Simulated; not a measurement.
LaSi₂Ni₂:
```
CELL_PARAMETERS angstrom
     -2.06000     2.06000     4.84477
      2.06000    -2.06000     4.84477
      2.06000     2.06000    -4.84477
ATOMIC_POSITIONS crystal
  La 0.00000 0.00000 0.00000
  Si 0.63301 0.63301 0.00000
  Si 0.36699 0.36699 0.00000
  Ni 0.25000 0.75000 0.50000
  Ni 0.75000 0.25000 0.50000
```

Relaxed with PBE. Special points in fractions of this cell's reciprocal vectors: Γ (0.000, 0.000, 0.000); X (0.000, 0.000, 0.500); P (0.250, 0.250, 0.250); N (0.000, 0.500, 0.000); M (0.500, 0.500, -0.500); S (0.295, 0.705, -0.295); S0 (-0.295, 0.295, 0.295); R (-0.090, 0.090, 0.500); G (0.500, 0.500, -0.090).

Task: List the band energies nearest the Fermi level at these points for PBE in a plane-wave PAW code.

Result: In eV from the Fermi level; about four levels below and three above (degenerate sets whole), none deeper than 8.9 eV; points with the same levels are listed once.

```tsv
k	below	above
Γ	-1.30 -1.30 -1.30 -0.79 -0.49	1.39 1.39 1.91
X	-1.26 -0.50 -0.47 -0.46	2.22 2.53 2.75
P	-0.83 -0.83 -0.47 -0.47	1.90 2.65 2.65
N	-1.84 -1.58 -1.20 -0.15	1.21 1.34 1.64
M	-1.34 -0.79 -0.70 -0.70	0.34 0.92 2.30
S	-1.75 -1.75 -0.10 -0.03	0.14 1.83 2.03
R	-0.83 -0.62 -0.47 -0.33	2.23 2.51 2.72
```

Space group I4/mmm. The first step of the workflow began from a Materials Project structure, measured or hypothetical; the Crystallography Open Database files this formula in space group No. 139, but the cells were not matched. Whether it is the stable phase at ambient conditions was not checked. Symmetry was held in the PBE relaxation; whether a distortion lowers the energy is not shown. No spin polarisation was allowed. Spin–orbit coupling is left out wherever it is not named.

Potentials: the later of the program's two PAW sets.
